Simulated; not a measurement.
Input, command and steps of a relaxation.

```yaml
crystal:
  lattice:
    - [3.1124074905, 0.0, 0.0]
    - [0.0, 3.1124074905, 0.0]
    - [0.0, 0.0, 9.4388336311]
  atoms:
    - { symbol: Al, position: [0.0, 0.0, 0.5] }
    - { symbol: Al, position: [0.5, 0.5, 0.2974278863] }
    - { symbol: Al, position: [0.5, 0.5, 0.7025721137] }
    - { symbol: Ba, position: [0.0, 0.0, 0.0] }
basis:
  ecutwfc: 500
kpoints:
  mp_grid: { grid: [14, 14, 6] }
hamiltonian:
  xc: r2scan
scf:
  occupations: { method: gaussian, width: 0.1 }
output:
  forces: true
  stress: true
  eigenvalues: true
relax:
  adjacent_minimum: "off"
  f_tol: 0.01
  max_steps: 60
  cell: { stress_tol: 0.1 }
```

```bash
dft run input.yaml --threads 1 --pin off --max-ram 2560MiB --backend cpu --events-out ev --progress --plain --runs-dir out
```

Computed with DFT r2SCAN, scalar-relativistic, plane waves, PAW.

Of 8 frames 8 are shown, positions in Å and forces in eV/Å; the SCF threshold varies from step to step. Steps run on the plane waves of an earlier cell, with a Pulay correction in the pressure. The basis is chosen afresh for the last frame, the zero of the energies, and at times for earlier ones too; energy and pressure step there, also at an unchanged geometry.

```xyz
4
Lattice="3.1124 0.0000 0.0000 0.0000 3.1124 0.0000 0.0000 0.0000 9.4388" Properties=species:S:1:pos:R:3:forces:R:3 pbc="T T T" step=1 free_energy_over_end_meV_per_atom=219.93 pressure_GPa=-0.79
Al    0.0000    0.0000    4.7194    0.0000    0.0000    0.0000
Al    1.5562    1.5562    2.8074    0.0000    0.0000    0.4702
Al    1.5562    1.5562    6.6315    0.0000    0.0000   -0.4702
Ba    0.0000    0.0000    0.0000    0.0000    0.0000    0.0000
4
Lattice="3.1749 0.0000 0.0000 0.0000 3.1749 0.0000 0.0000 0.0000 9.0626" Properties=species:S:1:pos:R:3:forces:R:3 pbc="T T T" step=2 free_energy_over_end_meV_per_atom=177.65 pressure_GPa=0.56
Al    0.0000    0.0000    4.5313    0.0000    0.0000    0.0000
Al    1.5874    1.5874    2.8295    0.0000    0.0000    0.0225
Al    1.5874    1.5874    6.2331    0.0000    0.0000   -0.0225
Ba    0.0000    0.0000    0.0000    0.0000    0.0000    0.0000
4
Lattice="3.2813 0.0000 0.0000 0.0000 3.2813 0.0000 0.0000 0.0000 8.6017" Properties=species:S:1:pos:R:3:forces:R:3 pbc="T T T" step=3 free_energy_over_end_meV_per_atom=107.68 pressure_GPa=0.82
Al    0.0000    0.0000    4.3008    0.0000    0.0000    0.0000
Al    1.6407    1.6407    2.7723    0.0000    0.0000    0.0002
Al    1.6407    1.6407    5.8294    0.0000    0.0000   -0.0002
Ba    0.0000    0.0000    0.0000    0.0000    0.0000    0.0000
4
Lattice="3.3876 0.0000 0.0000 0.0000 3.3876 0.0000 0.0000 0.0000 8.1412" Properties=species:S:1:pos:R:3:forces:R:3 pbc="T T T" step=4 free_energy_over_end_meV_per_atom=41.46 pressure_GPa=1.61
Al    0.0000    0.0000    4.0706    0.0000    0.0000    0.0000
Al    1.6938    1.6938    2.6937    0.0000    0.0000   -0.3460
Al    1.6938    1.6938    5.4476    0.0000    0.0000    0.3460
Ba    0.0000    0.0000    0.0000    0.0000    0.0000    0.0000
4
Lattice="3.5135 0.0000 0.0000 0.0000 3.5135 0.0000 0.0000 0.0000 7.6875" Properties=species:S:1:pos:R:3:forces:R:3 pbc="T T T" step=5 free_energy_over_end_meV_per_atom=12.71 pressure_GPa=1.87
Al    0.0000    0.0000    3.8438    0.0000    0.0000    0.0000
Al    1.7568    1.7568    2.5526    0.0000    0.0000   -0.6907
Al    1.7568    1.7568    5.1349    0.0000    0.0000    0.6907
Ba    0.0000    0.0000    0.0000    0.0000    0.0000    0.0000
4
Lattice="3.5561 0.0000 0.0000 0.0000 3.5561 0.0000 0.0000 0.0000 7.7149" Properties=species:S:1:pos:R:3:forces:R:3 pbc="T T T" step=6 free_energy_over_end_meV_per_atom=0.87 pressure_GPa=-0.17
Al    0.0000    0.0000    3.8574    0.0000    0.0000    0.0000
Al    1.7781    1.7781    2.4927    0.0000    0.0000    0.1323
Al    1.7781    1.7781    5.2222    0.0000    0.0000   -0.1323
Ba    0.0000    0.0000    0.0000    0.0000    0.0000    0.0000
4
Lattice="3.5491 0.0000 0.0000 0.0000 3.5491 0.0000 0.0000 0.0000 7.7263" Properties=species:S:1:pos:R:3:forces:R:3 pbc="T T T" step=7 free_energy_over_end_meV_per_atom=0.39 pressure_GPa=0.02
Al    0.0000    0.0000    3.8631    0.0000    0.0000    0.0000
Al    1.7746    1.7746    2.5103    0.0000    0.0000    0.0000
Al    1.7746    1.7746    5.2159    0.0000    0.0000    0.0000
Ba    0.0000    0.0000    0.0000    0.0000    0.0000    0.0000
4
Lattice="3.5491 0.0000 0.0000 0.0000 3.5491 0.0000 0.0000 0.0000 7.7263" Properties=species:S:1:pos:R:3:forces:R:3 pbc="T T T" step=8 free_energy_over_end_meV_per_atom=0.00 pressure_GPa=0.05
Al    0.0000    0.0000    3.8631    0.0000    0.0000    0.0000
Al    1.7746    1.7746    2.5103    0.0000    0.0000    0.0000
Al    1.7746    1.7746    5.2159    0.0000    0.0000    0.0000
Ba    0.0000    0.0000    0.0000    0.0000    0.0000    0.0000
```

It took 2.3 min on 1 thread of Oxide Virtual Turin-like Processor (Zen 5), with other jobs on the host, peak memory 0.76 GiB.